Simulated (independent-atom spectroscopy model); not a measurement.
## Electron backscattering and penetration of SmB₂

Material: SmB₂, density 7.489 g/cm³ (from a cell in the Crystallography Open Database). Monte Carlo simulation with 6000 electron tracks, free-atom Dirac elastic cross sections and the Joy-Luo stopping power; no straggling, secondaries or channelling.

Beam tilt 0° from the normal.

```
beam (keV)  backscatter coefficient  mean exit energy / beam energy  depth holding 99 % of tracks (nm)  median deposition depth (nm)  radius holding 90 % of exits (nm)
         2                     0.36                            0.71                                 42                            12                                 18
         3                     0.37                            0.72                                 75                            22                                 34
        20                     0.40                            0.74                               1300                           380                                660
```

Run: 0.83 s of CPU time on 1 thread of Intel(R) Xeon(R) Processor @ 2.60GHz (shared host), peak memory 0.87 GiB.
